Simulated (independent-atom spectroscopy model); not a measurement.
Calculated: angle-resolved photoelectron peak ratio of a uniform film on a substrate, with effective attenuation lengths from TPP-2M inelastic mean free paths (nominal band gaps) corrected for elastic scattering by the single-scattering albedo, Dirac-Hartree-Slater cross sections, magic-angle geometry in the dipole approximation. Angles are from the surface normal. Film ZnSe (4.99 g/cm³) on MgO (3.58 g/cm³), photon energy 1486.7 eV, peaks Zn 2p3/2 (film) and Mg 1s (substrate).

Attenuation lengths: 0.897 nm for the film peak in the film, 0.506 nm for the substrate peak in the film and 0.545 nm in the substrate.

Problem. The model is R = R∞·[1 − exp(−d/(L_f cos θ))]/exp(−d/(L_s cos θ)), with L_f and L_s the lengths of the film and substrate peaks in the film, and R∞ = 1.059 the ratio of the two bulk signals. How thick is the film?

| emission angle (°) | film/substrate ratio |
| --- | --- |
| 0 | 3.76 |
| 10 | 3.90 |
| 20 | 4.36 |
| 30 | 5.34 |
| 40 | 7.39 |
| 45 | 9.28 |
| 50 | 12.4 |
| 55 | 18.0 |

Solution. d = 0.88 nm. At normal emission 1 − exp(−d/L_f) = 0.625 and exp(−d/L_s) = 0.176, which gives R ≈ 3.76.
